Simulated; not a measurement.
**SbPd3, relaxation**

The command:

```bash
dft run input.yaml --threads 2 --pin off --max-ram 2560MiB --backend cpu --events-out ev --progress --plain --runs-dir out
```

Input:

```yaml
crystal:
  lattice:
    - [0.0, 4.103415, 0.0]
    - [4.103415, 0.0, 0.0]
    - [2.051707, 2.051707, -3.709998]
  atoms:
    - { symbol: Sb, position: [0.0, 0.0, 0.0] }
    - { symbol: Pd, position: [0.75, 0.25, 0.5] }
    - { symbol: Pd, position: [0.25, 0.75, 0.5] }
    - { symbol: Pd, position: [0.5, 0.5, 0.0] }
  symmetry: { tolerance: 0.0003 }
kpoints:
  mp_grid: { grid: [8, 8, 8], shift: [0, 0, 0] }
magnetization:
  spin_polarized: false
scf:
  occupations: { method: fermi_dirac }
  lower_state_search: "off"
hamiltonian:
  pseudopotentials: { kind: paw }
  xc: pbe
basis:
  ecutwfc: 420
  fft_grid_basis: typed
relax:
  max_steps: 40
  cell: { p_target: 0.0 }
output:
  forces: true
  stress: true
  eigenvalues: true
  bader: true
  populations: true
  elf: true
  write_potential: true
  volumetric_format: npy
  dos:
    e_range: [-12, 8]
    de: 0.05
    projected: { site_lists: { Pd: [Pd], Sb: [Sb] } }
checkpoint:
  read: saved_state
```

Origin of the cell: a known structure type with other elements, at an estimated volume, so it need not be a known compound.

The smearing width isn't typed, so it takes its default of 0.1 eV.

The saved state is a converged single point of the same cell.

Steps («new basis» is an SCF on plane waves selected anew at the same cell):

```json
{"step": "1", "ΔF (meV/atom)": "0.0", "max force component (eV/Å)": "0.000", "P (GPa)": "11.48", "volume (Å³)": "62.47", "SCF iterations": "6", "step was": "accepted"}
{"step": "2", "ΔF (meV/atom)": "1.2", "max force component (eV/Å)": "0.000", "P (GPa)": "-8.48", "volume (Å³)": "71.84", "SCF iterations": "6", "step was": "rejected"}
{"step": "3", "ΔF (meV/atom)": "-35.6", "max force component (eV/Å)": "0.000", "P (GPa)": "-0.14", "volume (Å³)": "66.87", "SCF iterations": "9", "step was": "accepted"}
{"step": "4", "ΔF (meV/atom)": "-35.8", "max force component (eV/Å)": "0.000", "P (GPa)": "-0.02", "volume (Å³)": "66.81", "SCF iterations": "6", "step was": "accepted"}
{"step": "5", "ΔF (meV/atom)": "-36.9", "max force component (eV/Å)": "0.000", "P (GPa)": "0.66", "volume (Å³)": "66.47", "SCF iterations": "6", "step was": "accepted"}
{"step": "6", "ΔF (meV/atom)": "-37.0", "max force component (eV/Å)": "0.000", "P (GPa)": "0.25", "volume (Å³)": "66.66", "SCF iterations": "6", "step was": "accepted"}
{"step": "7", "ΔF (meV/atom)": "-37.0", "max force component (eV/Å)": "0.000", "P (GPa)": "0.00", "volume (Å³)": "66.78", "SCF iterations": "6", "step was": "accepted"}
{"step": "8", "ΔF (meV/atom)": "-37.5", "max force component (eV/Å)": "0.000", "P (GPa)": "-0.01", "volume (Å³)": "66.78", "SCF iterations": "6", "step was": "new basis"}
```

Step 1, with forces in eV/Å:

```xyz
4
Lattice="0.000 4.103 0.000 4.103 0.000 0.000 2.052 2.052 -3.710" Properties=species:S:1:pos:R:3:forces:R:3 pbc="T T T" step=1
Sb    0.000    0.000    0.000    0.000    0.000    0.000
Pd    2.052    4.103   -1.855    0.000    0.000    0.000
Pd    4.103    2.052   -1.855    0.000    0.000    0.000
Pd    2.052    2.052    0.000    0.000    0.000    0.000
```

Step 3, with forces in eV/Å:

```xyz
4
Lattice="0.000 4.195 0.000 4.195 0.000 0.000 2.098 2.098 -3.799" Properties=species:S:1:pos:R:3:forces:R:3 pbc="T T T" step=3
Sb    0.000    0.000    0.000    0.000    0.000    0.000
Pd    2.098    4.195   -1.900    0.000    0.000    0.000
Pd    4.195    2.098   -1.900    0.000    0.000    0.000
Pd    2.098    2.098    0.000    0.000    0.000    0.000
```

Step 5, with forces in eV/Å:

```xyz
4
Lattice="0.000 4.103 0.000 4.103 0.000 0.000 2.052 2.052 -3.948" Properties=species:S:1:pos:R:3:forces:R:3 pbc="T T T" step=5
Sb    0.000    0.000    0.000    0.000    0.000    0.000
Pd    2.052    4.103   -1.974    0.000    0.000    0.000
Pd    4.103    2.052   -1.974    0.000    0.000    0.000
Pd    2.052    2.052    0.000    0.000    0.000    0.000
```

Step 6, with forces in eV/Å:

```xyz
4
Lattice="0.000 4.116 0.000 4.116 0.000 0.000 2.058 2.058 -3.935" Properties=species:S:1:pos:R:3:forces:R:3 pbc="T T T" step=6
Sb    0.000    0.000    0.000    0.000    0.000    0.000
Pd    2.058    4.116   -1.968    0.000    0.000    0.000
Pd    4.116    2.058   -1.968    0.000    0.000    0.000
Pd    2.058    2.058    0.000    0.000    0.000    0.000
```

Step 8, with forces in eV/Å:

```xyz
4
Lattice="0.000 4.112 0.000 4.112 0.000 0.000 2.056 2.056 -3.950" Properties=species:S:1:pos:R:3:forces:R:3 pbc="T T T" step=8
Sb    0.000    0.000    0.000    0.000    0.000    0.000
Pd    2.056    4.112   -1.975    0.000    0.000    0.000
Pd    4.112    2.056   -1.975    0.000    0.000    0.000
Pd    2.056    2.056    0.000    0.000    0.000    0.000
```

- Free energy lowered by: 37.5 meV/atom
- Volume change: 6.90 %
- Final pressure: -0.01 GPa
- Relaxation steps listed: 8

Caveats: no moments, though an odd count or open d shells may carry them; no spin-orbit coupling, though heavy elements are present; the relaxation held the start's symmetry, so the end may be a saddle point.

Time: 51 s on 2 threads of Arm Neoverse V1 (shared host), peak memory 0.44 GiB, from a saved density.
